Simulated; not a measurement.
SrZrO₃ in a hypothetical cubic perovskite cell with its cations swapped (Pm-3m, Sr in the oxygen octahedra, Zr on the twelve-coordinate site) at seven volumes, PBEsol in a plane-wave PAW code, scaled uniformly. One row is withheld.

```csv
V (Å³/atom),P (GPa)
14.618,11.02
15.100,6.69
15.582,3.07
16.064,0.01
16.546,-2.59
17.028,?
17.510,-6.73
```

Task: Fit the shown pressures and predict the withheld one.

Result: Third-order Birch–Murnaghan: P = (3/2)B₀(x^(7/2) − x^(5/2))[1 + (3/4)(B′ − 4)(x − 1)] with x = (V₀/V)^(2/3). Least squares on the six rows gives V₀ = 16.064 Å³/atom, B₀ = 94.44 GPa, B′ = 4.46. At V = 17.028, x = 0.9619 and P = -4.83 GPa. The run itself gave -4.82 GPa.

The workflow started from an entry of the Crystallography Open Database (COD), which files this formula under 3 space groups. As used here, its cation sites are the reverse of those in real perovskite SrZrO₃, where Zr sits in the octahedra, so the fitted volume and bulk modulus are not those of the real material. The PBEsol relaxation kept the symmetry of its start. At this level the phase is mechanically unstable. The run is not spin-polarised. The volume lies well above that of the real cubic phase, as expected with the larger Sr ion in the octahedra.

Potentials: the later of the program's two PAW sets.
